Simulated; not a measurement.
ZrO₂ (Pca2_1), relaxed with r²SCAN (plane waves, PAW): a = 5.287 Å, b = 5.073 Å, c = 5.098 Å, α = β = γ = 90.00°.

```
Quantity                         Value
-------------------------------  -----
gap (eV)                          4.40
ΔH_f (eV/atom)                   -3.70
electron conductivity mass (mₑ)    2.0
```

**Question.** The same phase is relaxed and computed with LDA in the same code. What are the cell and these values now?

**Answer.** a = 5.2132 Å, b = 5.0148 Å, c = 5.0299 Å, α = 90.00°, β = 90.00°, γ = 90.00°.

- gap (eV): 3.88
- ΔH_f (eV/atom): -3.61
- electron conductivity mass (mₑ): 1.8

All cells were relaxed under the symmetry of their starts (and spin orders); stability against distortions was not tested throughout. Rows with no word on spin ran without spin polarisation. Spin–orbit coupling is left out wherever it is not named.

Potentials: the later of the program's two PAW sets.

The program is a plane-wave DFT code.

Formation energies count from the lowest solids of the elements computed at the same level, not from gases.
